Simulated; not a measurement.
Bulk modulus and its pressure derivative give the pressure that a small compression needs; a soft, simple solid makes a sensitive pressure gauge, a stiff one a good anvil or seat.

NaCl serves as the reference. Hydrostatic compression by 5 % of the volume (V₀/V = 1.0526), no change of phase.

Computed with a plane-wave PAW program. B₀, B₀′: r²SCAN, Birch–Murnaghan fit of energy against volume; volume per atom: r²SCAN, relaxed cell.

Runs started from generated or typed cells of the structure named: NaCl. Not checked to be the ambient phase: LaRu2 (Fd-3m, cF24); La4Sb3 (I-43d, cI28). Magnetic states: Co2Si ferromagnetic, the lowest of the collinear orders tried. Functionals of the SCAN family are commonly reported to give itinerant 3d magnets too large moments and volumes. Spin–orbit coupling is left out unless named.

Definitions used: linear estimate = B₀ × compression; P = (B₀/B₀′)[(V₀/V)^B₀′ − 1]; modulus under load = B₀ + B₀′P; relative pressure = P/P_ref.

```csv
crystal,B₀ (GPa),B₀′,V (Å³/atom),linear estimate (GPa),Murnaghan pressure (GPa),modulus there (GPa),pressure (relative)
"NaCl (rock salt), reference",27.5,4.7,22.04,1.4,1.594,35.0,1.00
"LaRu2 (Fd-3m, cF24)",152,4.3,18.84,7.6,8.718,189,5.5
Co2Si (Pnma),229,4.9,10.44,11,13.35,294,8.4
"La4Sb3 (I-43d, cI28)",56.9,4.2,32.83,2.8,5.534,80.1,3.5
```

Problem. A slip was made in one value of «Murnaghan pressure (GPa)» and carried on. Locate it and redo the row.

Solution. The row of La4Sb3 (I-43d, cI28) shows 5.534. From its own inputs, P = (56.9/4.2) × (1.0526^4.2 − 1) = 3.255 GPa. Carried on: modulus there: 56.9 + 4.2 × 3.255 = 70.6 GPa; relative pressure: 3.255/1.594 = 2.0. The other rows agree with the rules.

With the correction: Ranking by relative pressure, highest first: Co2Si (8.4 ± 0.43), LaRu2 (Fd-3m, cF24) (5.5 ± 0.28), La4Sb3 (I-43d, cI28) (2.0 ± 0.10), NaCl (1.00 ± 0.051). The ± follows from allowances picked for this note (B₀ 5 %, B₀′ 0.4), carried to first order and added in quadrature, each row's own inputs moving alone; ≈ joins neighbours closer than their two ± added in quadrature.

B₀′ is the least certain number of such a fit, often by half a unit. Where several phases of a formula are at hand, those over 0.1 eV/atom above the lowest were not drawn (by r²SCAN where it compared them, else by the largest value; a layered or molecular lowest phase counts only with a dispersion term); other phases could lie lower still. The rows are a sample and no shortlist: familiar crystals first, some related and some not, whatever their agreement with measurement; tables with many equal figures were not kept. Limits of the draw: no layered crystals, B₀′ of 2 to 8; no unfamiliar magnets, and cubic perovskites only if shown or known to be stable. As a rule kept out of such tables: 4f compounds, open-shell compounds run without a Hubbard term, cells found unstable in the tests at hand, cells close to a higher symmetry, and runs set to a pressure or over 12 % in volume from the crystal's fullest run.
